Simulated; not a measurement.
According to DFT-r²SCAN with PAW potentials, SiS2 in the tetragonal phase (I-42d; Si on 4a, S on 8d) relaxes to a = 5.555 Å, c = 8.696 Å. Si has 4 nearest neighbours from 2.14 Å (tetrahedral); S has 2 nearest neighbours from 2.14 Å (bent). Its formation energy from the elements is -0.74 eV/atom, with no fitted shifts.

The Kohn–Sham gap is 3.54 eV (indirect). The screened hybrid HSE06 puts the gap at 4.20 eV. The electron mass is 0.38, 0.61, 0.61 mₑ (principal values). The hole mass is 0.94, 1.0, 1.6 mₑ (principal values).

The bulk modulus is 28.4 GPa. Bader charges are Si +2.67, S -1.33 e.

The first step of the workflow began from a Materials Project structure, measured or hypothetical; the Crystallography Open Database files this formula in space group No. 122, but the cells were not matched. Its standing as an ambient phase is unchecked. Symmetry was held in the r²SCAN relaxation; whether a distortion lowers the energy is not shown. The references are the lowest solids computed at this level, not always the standard phases.

Potentials: the later of the program's two PAW sets.
